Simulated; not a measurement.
CoPtO₂:
```
CELL_PARAMETERS angstrom
      1.39143     0.80334     5.85346
     -1.39143     0.80334     5.85346
      0.00000    -1.60668     5.85346
ATOMIC_POSITIONS crystal
  Co 0.50000 0.50000 0.50000
  Pt 0.00000 0.00000 0.00000
  O  0.88769 0.88769 0.88769
  O  0.11231 0.11231 0.11231
```

Relaxed with LDA.

Problem. Decompose the optical modes at the zone centre into irreducible representations, and say which are infrared and Raman allowed.

Solution. Point group -3m: Γ_opt = A1g + 2A2u + Eg + 2Eu. Infrared: A2u, Eu. Raman: A1g, Eg.

Problem. Assign frequencies (DFPT, DFT-LDA with PAW potentials).

Solution. Eu 166, A2u 305, Eg 515, Eu 699, A2u 719, A1g 729 cm⁻¹.

Space group R-3m. The LDA relaxation kept the symmetry of its start; of distortions, only those at the zone centre were tested. The run is not spin-polarised. No Hubbard U is applied. Without spin polarisation and U, an open-shell compound can come out a false metal. As this level gives no gap, phonon frequencies hold no LO–TO term and depend on the k-mesh and smearing (Fermi–Dirac, 0.1 eV here). Scalar-relativistic: spin–orbit coupling is off unless named, which matters more the heavier the elements.

Potentials: the later of the program's two PAW sets.
